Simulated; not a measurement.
AlIr:
Space group Fm-3m (No. 225); a = b = c = 4.9998 Å, α = β = γ = 90.00°

| atom | site | symmetry | x | y | z |
|---|---|---|---|---|---|
| Ir | 4a | m-3m | 0.0000 | 0.0000 | 0.0000 |
| Al | 4b | m-3m | 0.5000 | 0.5000 | 0.5000 |
(The calculation used a cell of 2 atoms; values per cell refer to that cell.)

DFT-PBEsol with PAW potentials gives no gap without spin–orbit coupling.

Problem. What happens when spin–orbit coupling is switched on?

Solution. A gap of about 0.13 eV opens (the smaller of those on the k-mesh and on the standard path; no search for the edges was made).

The start of the workflow was typed in or built on a structure type; neither database checked (COD, Materials Project) lists it. Whether it is the stable phase at ambient conditions was not checked. The PBEsol relaxation kept the symmetry of its start. At this level the phase is mechanically unstable. The run is not spin-polarised.

Potentials: the later of the program's two PAW sets.
